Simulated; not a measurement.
# RaSe (rocksalt structure)

Level of theory: DFT, PBEsol, scalar-relativistic, no spin polarisation; plane waves to 600 eV with PAW datasets, 8×8×8 k-mesh, Gaussian smearing of 0.05 eV. The datasets are the program's generated set soft_2.

```
Ra Se
1.0
     0.00000    3.37275    3.37275
     3.37275    0.00000    3.37275
     3.37275    3.37275    0.00000
Ra Se
1 1
Cartesian
  3.3727 3.3727 3.3727
  0.0000 0.0000 0.0000
```

The start was a prototype's sites filled with these elements, not a measured cell.

The cell above was scaled in volume, its shape and atoms being fixed by the lattice's symmetry. Energies are counted from the cell above.

```json
{"V (Å³/atom)": "36.83", "ΔE (meV/atom)": "8.0", "P (GPa)": "1.7", "gap on the mesh (eV)": "1.99"}
{"V (Å³/atom)": "37.60", "ΔE (meV/atom)": "2.0", "P (GPa)": "0.8", "gap on the mesh (eV)": "2.03"}
{"V (Å³/atom)": "38.37", "ΔE (meV/atom)": "0.0", "P (GPa)": "0.0", "gap on the mesh (eV)": "2.06"}
{"V (Å³/atom)": "39.13", "ΔE (meV/atom)": "?", "P (GPa)": "?", "gap on the mesh (eV)": "?"}
{"V (Å³/atom)": "39.90", "ΔE (meV/atom)": "6.5", "P (GPa)": "-1.3", "gap on the mesh (eV)": "2.12"}
```

Task: Fill in the withheld row.

Result: ΔE (meV/atom): 1.6, P (GPa): -0.7, gap on the mesh (eV): 2.09.

Task: What do the points give for the equilibrium volume, the bulk modulus and its pressure derivative (third-order Birch–Murnaghan)?

Result: V0 = 38.39 Å³/atom, B0 = 37 GPa, B0′ = 4.6.

B0·V0 = 37.4 GPa × 38.39 Å³ = 8.97 eV/atom sets the scale: near the minimum ΔE ≈ ½ B0 V0 x², with x = V/V0 − 1, and a pressure of 0.4 GPa squeezes the volume by about 1 %. At the ends of the curve: x = −4.1 % predicts 7.4 meV/atom and the run gives 8.0; x = +3.9 % predicts 7.0 meV/atom and the run gives 6.5. The curve is steeper than the parabola on the compressed side and flatter on the expanded side: the bulk modulus rises with pressure.

Semilocal functionals underestimate band gaps, commonly by a third or more. Spin–orbit coupling, which matters for such heavy elements, is left out.

Cost: 5 of the runs behind this (PBEsol single point; inputs of 2 atoms) took 2.6 to 7.3 s of wall time each (median 2.8 s), on 4 threads (processor not recorded). The program was a development build.
